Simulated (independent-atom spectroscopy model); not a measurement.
Simulated for a thin foil from relativistic binary-encounter-Bethe cross sections with tabulated yields, Coster-Kronig feeding and branching; no absorption or detector response. Only a fixed set of main lines is modelled (Kα, Kβ; from Sc Lℓ, Lη, Lα, Lβ1-4,6,15, Lγ1-3; from Gd Mα and Mβ, which are rough), and Siegbahn partners within 80 eV are merged at their weighted mean. Lines under 0.5 % are left out. Conditions: 60 keV beam, spectrum up to 10 keV.

Question: Every element of the compound shows at least one peak. Which elements are present, and in what ratio?

```tsv
energy (keV)	relative intensity
1.293	4.3
1.339	1.6
1.481	100.0
1.523	0.50
1.526	42.9
1.598	5.8
5.177	1.5
5.843	37.2
6.438	2.4
6.457	16.2
6.571	3.5
6.844	6.2
7.484	2.8
7.784	1.4
```

In this model the signal per atom, relative to the largest, is 1.00 for the peak at 1.481, 0.745 for the peak at 5.843.

Answer: EuBr₂. Assignments: 1.293 Br Lℓ, 1.339 Br Lη, 1.481 Br Lα1,2, 1.523 Br Lβ6, 1.526 Br Lβ1, 1.598 Br Lβ3,4, 5.177 Eu Lℓ, 5.843 Eu Lα1,2, 6.438 Eu Lβ4, 6.457 Eu Lβ1, 6.571 Eu Lβ3, 6.844 Eu Lβ2,15, 7.484 Eu Lγ1, 7.784 Eu Lγ2,3. Intensity over signal per atom gives Br 100.0/1.00 ≈ 100, Eu 37.2/0.745 ≈ 50, in the ratio 2 : 1.
